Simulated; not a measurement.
CuI (zinc blende, F-43m) under volume change, HSE06 in a plane-wave PAW code, scaled uniformly.

| V (Å³/atom) | E − E(relaxed) (meV/atom) | P (GPa) | gap on the k-mesh (eV) |
|---|---|---|---|
| 25.742 | 32.2 | 4.44 | 2.80 |
| 26.590 | 13.4 | 2.68 | 2.73 |
| 27.439 | … | … | … |
| 28.287 | 0.0 | 0.01 | 2.60 |
| 29.136 | 2.7 | -1.00 | 2.55 |
| 29.985 | … | … | … |
| 30.833 | 21.8 | -2.52 | 2.45 |

Some entries are withheld; supply them.


- 27.439, E − E(relaxed) (meV/atom): 3.2
- 27.439, P (GPa): 1.22
- 27.439, gap on the k-mesh (eV): 2.66
- 29.985, E − E(relaxed) (meV/atom): 10.3
- 29.985, P (GPa): -1.83
- 29.985, gap on the k-mesh (eV): 2.50

What does a third-order Birch–Murnaghan fit give for V₀, B₀ and B′?

V₀ = 28.29 Å³/atom, B₀ = 36.7 GPa, B′ = 5.3.

How does the gap respond to pressure near equilibrium?

dE_g/d ln V ≈ -1.9 eV, so dE_g/dP = −(dE_g/d ln V)/B₀ ≈ 52 meV/GPa (for the gap sampled on this mesh).

The cell was relaxed with HSE06 under the symmetry of its start. The run is not spin-polarised. The volume moved by 19 % from the start of the relaxation. Spin–orbit coupling is left out wherever it is not named.

Potentials: the later of the program's two PAW sets.
